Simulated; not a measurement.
CaB2C2:
Space group I4/mcm (No. 140); a = b = 5.345 Å, c = 7.393 Å, α = β = γ = 90.00°

| atom | site | symmetry | x | y | z |
|---|---|---|---|---|---|
| Ca | 4a | 422 | 0.0000 | 0.0000 | 0.2500 |
| B | 8h | m.2m | 0.3615 | 0.1385 | 0.0000 |
| C | 8h | m.2m | 0.1596 | 0.3404 | 0.0000 |
(The calculation used a cell of 10 atoms; values per cell refer to that cell.)

Relaxed at zero pressure with r²SCAN in a plane-wave PAW code.

### Question
The volume is lowered by 6 % and shape and atoms relax at that volume. What pressure results, and how do the axes share the change?

### Answer
7.7 GPa; a -0.9 %, b -0.9 %, c -4.3 %; the energy rises by 14 meV/atom.

### Question
The gap sampled on the k-mesh is 0.68 eV before. And after?

### Answer
0.64 eV.

### Question
Give the new structure.

### Answer

Space group I4/mcm (No. 140); a = b = 5.2970 Å, c = 7.0767 Å, α = β = γ = 90.00°

```json
[
 {"atom": "Ca", "site": "4a", "symmetry": "422", "x": "0.0000", "y": "0.0000", "z": "0.2500"},
 {"atom": "B", "site": "8h", "symmetry": "m.2m", "x": "0.3623", "y": "0.1377", "z": "0.0000"},
 {"atom": "C", "site": "8h", "symmetry": "m.2m", "x": "0.1602", "y": "0.3398", "z": "0.0000"}
]
```

The phase is kept; no other phase was compared at this pressure.

The workflow started from a Materials Project entry (that database holds measured and hypothetical structures alike); the Crystallography Open Database copy checked does not list it. With B and C taken as one species the cell has the higher symmetry P4/mmm, so it may be an ordered model of a mixed-site phase. Whether it is the stable phase at ambient conditions was not checked. The cell was relaxed with r²SCAN under the symmetry of its start; its stability against distortions is not shown here.

Potentials: the later of the program's two PAW sets.
